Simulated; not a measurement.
ZrN (rock salt)

```xyz
2
Lattice="0.0000 2.2931 2.2931 2.2931 0.0000 2.2931 2.2931 2.2931 0.0000" Properties=species:S:1:pos:R:3 pbc="T T T"
N      0.0000     0.0000     0.0000
Zr     2.2931     2.2931     2.2931
```

The slice is a {100} plane (indices of the conventional cell) through the point (0.000, 0.000, 0.000) (fractional), spanned by u = [100] and v = [0 1 -1] in vectors of this cell: u (3.24 Å) and v (3.24 Å, at 90° to u). It covers one period; positions are fractions (u, v).

The numbers are results of r2SCAN (plane waves to 500 eV, PAW, scalar-relativistic), not measurements. k mesh 17×17×17. Near the nuclei the fields are pseudised (PAW); where an atom keeps semicore shells as valence, they peak there. ZrN is run without spin polarisation. ZrN was relaxed with its symmetry unable to fall.

What is the ELF at the density minimum of the shortest N–Zr line in this plane (2.29 Å)?

0.2.

What is the valence density on the shortest N–Zr line in this plane (2.29 Å), at its minimum between the atoms?

0.45 e/Å³.

Sketch the electron localisation function (ELF) on this plane as a map.


```tsv
v \ u	0.00	0.11	0.21	0.32	0.43	0.54	0.64	0.75	0.86	0.96
0.96	x	x	0.81	0.56	0.17	0.13	0.40	0.78	x	x
0.86	x	0.80	0.72	0.22	0.11	0.12	0.14	0.56	0.81	x
0.75	0.79	0.69	0.22	0.23	0.63	0.69	0.37	0.15	0.56	0.78
0.64	0.43	0.21	0.20	0.73	0.78	x	0.79	0.37	0.14	0.40
0.54	0.14	0.10	0.46	0.81	x	x	x	0.69	0.12	0.13
0.43	0.19	0.11	0.39	0.81	x	x	0.78	0.63	0.11	0.17
0.32	0.59	0.35	0.14	0.61	0.81	0.81	0.73	0.23	0.22	0.56
0.21	0.82	0.78	0.39	0.14	0.39	0.46	0.19	0.22	0.72	0.81
0.11	x	x	0.78	0.35	0.11	0.10	0.21	0.69	0.80	x
0.00	x	x	0.82	0.59	0.19	0.14	0.43	0.79	x	x
```

Values: electron localisation function (ELF). Points within 0.5 Å of a nucleus are blanked (x), as the pseudised field means little there.
